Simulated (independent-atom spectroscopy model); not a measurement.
# Electron backscattering and penetration of Sr₄GeN₄

Material: Sr₄GeN₄, density 4.745 g/cm³ (from a DFT-relaxed cell). Simulated by single-scattering Monte Carlo in a thick homogeneous target (6000 tracks per energy, so values carry statistical noise): Dirac partial-wave elastic cross sections of free atoms and continuous slowing down by the Joy-Luo formula, without straggling or secondary electrons. Tracks are followed down to 3 % of the beam energy or 100 eV, whichever is larger.

Beam tilt 45° from the normal.

```tsv
beam (keV)	backscatter coefficient	mean exit energy / beam energy	depth holding 99 % of tracks (nm)	median deposition depth (nm)	radius holding 90 % of exits (nm)
5	0.40	0.72	200	54	120
20	0.44	0.74	1800	520	1100
30	0.42	0.75	3700	1100	2200
```

Run: 1.9 s of CPU time on 1 thread of Intel(R) Xeon(R) Processor @ 2.60GHz (shared host), peak memory 0.87 GiB.
